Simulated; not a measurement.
An unnamed-code run. Input:

Unnamed-code input:
```yaml
crystal:
  lattice:
    - [-3.3623990963, 3.3623990963, 3.3623990963]
    - [3.3623990963, -3.3623990963, 3.3623990963]
    - [3.3623990963, 3.3623990963, -3.3623990963]
  atoms:
    - { symbol: Li, position: [0.0105392048, 0.5, 0.0] }
    - { symbol: Li, position: [0.5, 0.0, 0.5105392048] }
    - { symbol: Li, position: [0.0, 0.0105392048, 0.5] }
    - { symbol: Li, position: [0.9894607952, 0.9894607952, 0.9894607952] }
    - { symbol: Li, position: [0.4894607952, 0.4894607952, 0.4894607952] }
    - { symbol: Li, position: [0.0, 0.5105392048, 0.5] }
    - { symbol: Li, position: [0.5, 0.0, 0.0105392048] }
    - { symbol: Li, position: [0.5105392048, 0.5, 0.0] }
kpoints:
  mp_grid: { grid: [9, 9, 9] }
basis: { xc_grid: 2 }
hamiltonian:
  xc: lda
  pseudopotentials: { kind: paw }
scf:
  occupations: { method: gaussian, width: 0.1 }
relax:
  f_tol: 0.01
  max_steps: 60
  cell: { stress_tol: 0.015 }
output: { eigenvalues: true }
```

Output (shortened):

```
Relaxation: its limit of steps is 60 (relax.max_steps)
Pseudopotentials: kind: paw
Pseudopotential: Li, paw, valence charge 3
Functional definition: SPW92
Crystal: 8 atoms, lattice volume = 152.057 Å³
Basis set: ecut = 420 eV, 3043 PW (Γ), exchange–correlation on 80×80×80 points (8 copies of the dense FFT grid, shifted against one another)
Bands: 20, of which v1, the nominal top of the filled ones, is band 12 counted from 1 (11 counted from 0)
Symmetry: 24 space group operations
Space group: I-43d (ITA 220), of the structure as read, at distance tolerance 5.3e-5 Å
k-points: 35 of 729 (time reversal used)
Initial wavefunctions: pseudopotential atomic-orbital guess
Eigensolver: davidson
Functional: x = slater, c = lda
SCF iter   1: F=—  HF=-1613.166637 eV  |F-HF|=—  |Δ(HF+E_count)|=         —  Δρ=4.53e-3  dr2=8.51e-3  ethr=1.77e-3  ⟨swp⟩=4.9  Hψ=2815  notcnv=0  defer=4
all-band conjugate gradients solve this SCF's bands
preconditioner: auto → Kerker (q_TF=auto, 2.006 Å⁻¹)
SCF iter   2: F=—  HF=-1613.137543 eV  |F-HF|=—  |Δ(HF+E_count)|=   2.91e-2  Δρ=2.02e-3  dr2=1.78e-3  ethr=3.54e-5  ⟨swp⟩=2.2  Hψ=1385  notcnv=0  defer=6
SCF iter   3: F=—  HF=-1613.132291 eV  |F-HF|=—  |Δ(HF+E_count)|=   5.25e-3  Δρ=1.89e-4  dr2=2.89e-5  ethr=7.42e-6  ⟨swp⟩=2.0  Hψ=1048  notcnv=0  defer=6
SCF iter   4: F=—  HF=-1613.132319 eV  |F-HF|=—  |Δ(HF+E_count)|=   2.87e-5  Δρ=2.60e-5  dr2=1.25e-6  ethr=1.20e-7  ⟨swp⟩=2.0  Hψ=760  notcnv=0  defer=6
SCF iter   5: F=—  HF=-1613.132320 eV  |F-HF|=—  |Δ(HF+E_count)|=   5.08e-7  Δρ=7.31e-6  dr2=1.06e-7  ethr=5.21e-9  ⟨swp⟩=1.0  Hψ=626  notcnv=0  defer=6
SCF iter   6: F=-1613.132320 eV  HF=-1613.132320 eV  |F-HF|=4.90e-10  |Δ(HF+E_count)|=   3.81e-9  Δρ=7.40e-7  dr2=7.87e-10  ethr=4.17e-10  ⟨swp⟩=6.3  Hψ=2358  notcnv=0
SCF 1 converged in 6 iterations: F = -1613.132320 eV  dr2 = 7.87e-10
relax step   1: F+E_penalty+E_count = -1613.13231990 eV  Δ(F+E_penalty+E_count) = +0.000e0 eV  max|allowed force component| = 1.309e-3 eV/Å  Δτ_max = 0.0000 Å  P = -0.006 GPa  Ω = 152.057 Å³  (6 SCF iters, dr2 threshold 1.00e-7 eV, accepted)
Crystal: 8 atoms, lattice volume = 152.057 Å³
Initial density: handed on by an earlier stage of this run
Initial wavefunctions: pseudopotential atomic-orbital guess (no wavefunctions were taken with the density)
iter 1 solved again at ethr=1.33e-10 eV; its pass at ethr=3.10e-3 eV (dr2=3.19e-8 eV) is discarded
SCF iter   1: F=—  HF=-1613.132320 eV  |F-HF|=—  |Δ(HF+E_count)|=         —  Δρ=7.41e-7  dr2=7.92e-10  ethr=1.33e-10  ⟨swp⟩=4.2  Hψ=4942  notcnv=0
preconditioner: auto → Kerker (q_TF=auto, 2.006 Å⁻¹)
SCF iter   2: F=—  HF=-1613.132320 eV  |F-HF|=—  |Δ(HF+E_count)|=  1.91e-10  Δρ=4.76e-7  dr2=3.73e-10  ethr=3.30e-12  ⟨swp⟩=1.0  Hψ=700  notcnv=0
SCF iter   3: F=-1613.132320 eV  HF=-1613.132320 eV  |F-HF|=1.82e-12  |Δ(HF+E_count)|=  1.91e-10  Δρ=6.44e-8  dr2=5.11e-12  ethr=1.00e-12  ⟨swp⟩=3.5  Hψ=2646  notcnv=0
SCF 2 converged in 3 iterations: F = -1613.132320 eV  dr2 = 5.11e-12
relax step   2: F+E_penalty+E_count = -1613.13231990 eV  Δ(F+E_penalty+E_count) = -3.729e-11 eV  max|allowed force component| = 1.309e-3 eV/Å  Δτ_max = 0.0000 Å  P = -0.006 GPa  Ω = 152.057 Å³  stress off target by 5.60e-3 GPa  SCF on the basis re-selected at this cell (its energy is not comparable with the rows above)  (3 SCF iters)
basis re-selected at this cell: Δ(F+E_penalty+E_count) = -3.729e-11 eV, ΔP = +0.000 GPa vs the last step
the relaxation is at rest under the 24 symmetry operations that the run kept from its start: a minimum is not shown …
SCF converged after 3 iterations
Stability not checked (too_few_readings)
Free energy (F): -1613.132320 eV
Harris-Foulkes:  -1613.132320 eV  (|F-HF|=1.82e-12)
Internal energy: -1613.112475 eV  (E = F + TS)
E sigma→0 (E₀):  -1613.122397 eV
Entropy (-TS):   -0.019845 eV (-2.481 meV/atom)
Fermi energy:    1.117409 eV
--- Per-component energies (eV) ---
  E_band       = -712.054429
  E_kinetic    = 171.079004
  E_local      = -1038.272718  (includes V_loc(G=0)·N_el)
  E_nonlocal   = -264.483830
  E_hartree    = 306.914433
  E_xc         = -79.524892
  E_vxc        = -103.631143  (∫ρ·V_xc dr)
  E_paw        = -147.779860  (= ΣΔE_a)
  E_vpaw       = -90.574804  (= ΣTr[D̂ρ^β])
  E_aug_tail   = 0.000184  (compensation charges beyond the density's cutoff)
  E_ewald      = -561.044797
  E_smearing   = -0.019845  (= −TS)
  E_closure    = 0.000000  (closes the sum)
  Σ components = -1613.132320   (vs F -1613.132320, Δ=0.00e0)
  [band-id]    e_kinetic+e_local+e_nonlocal+2·e_hartree+e_vxc+e_vpaw+e_augmentation_tail = -712.054441   (vs E_band -712.054429, Δ=-1.19e-5)
--- Forces (eV/Å), atoms counted from 1 ---
  atom   1  Li     0.00130877    -0.00130877    -0.00130877
  atom   2  Li    -0.00130877    -0.00130877     0.00130877
  atom   3  Li    -0.00130877     0.00130877    -0.00130877
  atom   4  Li     0.00130877     0.00130877     0.00130877
  atom   5  Li     0.00130877     0.00130877     0.00130877
  atom   6  Li    -0.00130877     0.00130877    -0.00130877
  atom   7  Li    -0.00130877    -0.00130877     0.00130877
  atom   8  Li     0.00130877    -0.00130877    -0.00130877
  max |Σ_I F_I| component: 2.17e-18 eV/Å
--- Stress (GPa, compression-positive) ---
       -0.005604       0.000000       0.000000
        0.000000      -0.005604       0.000000
        0.000000       0.000000      -0.005604
  P = ⅓ Tr σ = -0.0056 GPa (-0.056 kbar)
  The stress holds the Pulay correction. Without it, at fixed plane waves, as pw.x and ABINIT print it: P = -0.0096 GPa
  The stress includes an estimate of the error left by incomplete SCF convergence (largest component 0.0000 GPa).
--- Band table (eV; the first three rows and the last of 35) ---
  k-point 0: bands = ["-44.3903", "-44.3626", "-44.3626", "-44.3626", "-44.3625", "-44.3625", "-44.3625", "-44.3442", "-2.4727", "1.3254", "1.3254", "1.3269", "1.3269", "1.3269", "1.3314", "4.5913", "4.5913", "4.5913", "4.6134", "4.6134"]
  k-point 1: bands = ["-44.3895", "-44.3634", "-44.3627", "-44.3626", "-44.3625", "-44.3625", "-44.3620", "-44.3448", "-2.4141", "0.9984", "1.2806", "1.2819", "1.3083", "1.3093", "1.4090", "4.6198", "4.7248", "4.7337", "4.7355", "4.7476"]
  k-point 2: bands = ["-44.3871", "-44.3658", "-44.3628", "-44.3627", "-44.3624", "-44.3624", "-44.3604", "-44.3464", "-2.2381", "0.3264", "1.1951", "1.1959", "1.2450", "1.2456", "1.6485", "4.6666", "5.0262", "5.0884", "5.1093", "5.1162"]
  k-point 34: bands = ["-44.3690", "-44.3649", "-44.3649", "-44.3649", "-44.3648", "-44.3610", "-44.3603", "-44.3603", "-0.5557", "-0.0070", "-0.0069", "-0.0069", "-0.0068", "0.5542", "3.9119", "3.9122", "4.5963", "4.5963", "5.3584", "5.3587"]
  band table: 20 of 20 bands, residual norms ≤ 1.0e-3 eV
--- Relaxed structure (1 steps of the walk, 1 accepted, 1 SCFs on fresh bases) ---
  F+E_penalty+E_count = -1613.13231990 eV   max|allowed force component| = 1.309e-3 eV/Å   (the final SCF, on the basis selected at the relaxed cell)
to start a new deck from the relaxed geometry:
  cell:  # Å, volume = 152.0575 Å³
    - [-3.3623990963, 3.3623990963, 3.3623990963]
    - [3.3623990963, -3.3623990963, 3.3623990963]
    - [3.3623990963, 3.3623990963, -3.3623990963]
  atoms:
    - { symbol: Li, position: [0.01053920479999998, 0.5, 0.0] }
    - { symbol: Li, position: [0.5, 0.0, 0.5105392048000001] }
    - { symbol: Li, position: [0.0, 0.01053920479999998, 0.5] }
    - { symbol: Li, position: [0.9894607952000001, 0.9894607952000001, 0.9894607952000001] }
    - { symbol: Li, position: [0.4894607952000001, 0.4894607952000001, 0.4894607952000001] }
    - { symbol: Li, position: [0.0, 0.5105392048000001, 0.5] }
    - { symbol: Li, position: [0.5, 0.0, 0.01053920479999998] }
    - { symbol: Li, position: [0.5105392048000001, 0.5, 0.0] }
```

Cost: very roughly 12 core-seconds on shared cores.

The workflow started from a Materials Project entry (that database holds measured and hypothetical structures alike); the Crystallography Open Database copy checked does not list it. The structure is bcc lithium (space group No. 229, the phase usual at ambient conditions) but for small displacements of the atoms, and the forces left all point back to the bcc sites. The run stopped because these forces lie below `relax.f_tol`, so the remaining distortion doesn't show a separate phase. The cell was relaxed with LDA under the symmetry of its start; whether a distortion lowers the energy is not shown.

Potentials: the later of the program's two PAW sets.

The unnamed code is a plane-wave DFT program.
